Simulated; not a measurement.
**Sn2Te3Se: balancing the decomposition**

Theory: DFT PBE, scalar-relativistic, plane waves, PAW. Settings: cutoff 420 eV, Γ-centred meshes spaced at most about 0.3 Å⁻¹, and about 0.25 Å⁻¹ or finer for metals (2π included), Gaussian smearing. No spin polarisation.

The zero of energy is the elements' standard structures at the same level; no fitted shifts are applied. The references include grey tin.

All energies are static (0 K, no zero-point motion). No dispersion correction is applied, so the spacing and binding between layers, chains or molecules are poorly described (SnSe Pnma). These runs have no spin–orbit coupling, which can matter for Te. The reference forms of Se and Te are held partly by dispersion forces, which this level lacks.

A trial structure of Sn2Te3Se (reached from: La2CuSi3 type (P-6m2); relaxed: space group P-6m2 (No. 187), a = 5.227 Å, c = 7.474 Å) has a formation energy of 0.200 eV/atom. It holds Te–Te nets (shortest 3.02 Å). At its composition the lowest mixture among the elements and 10 reference phases computed alike (others may be missing) consists of these:

| phase | source | ΔE_f (eV/atom) |
| --- | --- | --- |
| Te (solid) | element | 0.000 |
| SnSe (Pnma) | COD | -0.439 |
| SnTe (Fm-3m) | Materials Project | -0.288 |

Task: Write the balanced decomposition and find its energy per atom, per formula unit and per mole of formula units.

Result: Balancing Sn, Te and Se gives Sn2Te3Se → 2 Te + SnSe + SnTe. The left side holds 6 atoms, and the products take 2/6 (Te), 2/6 (SnSe) and 2/6 (SnTe) of them. The mixture therefore lies at 2/6 × (0.000) + 2/6 × (-0.439) + 2/6 × (-0.288) = -0.242 eV/atom. The reaction energy is -0.242 − (0.200) = -0.442 eV/atom. Times 6 atoms that is -2.652 eV per Sn2Te3Se, and times 96.485 it is -256 kJ per mole of Sn2Te3Se. Decomposition is downhill, so the trial structure is unstable against this mixture.
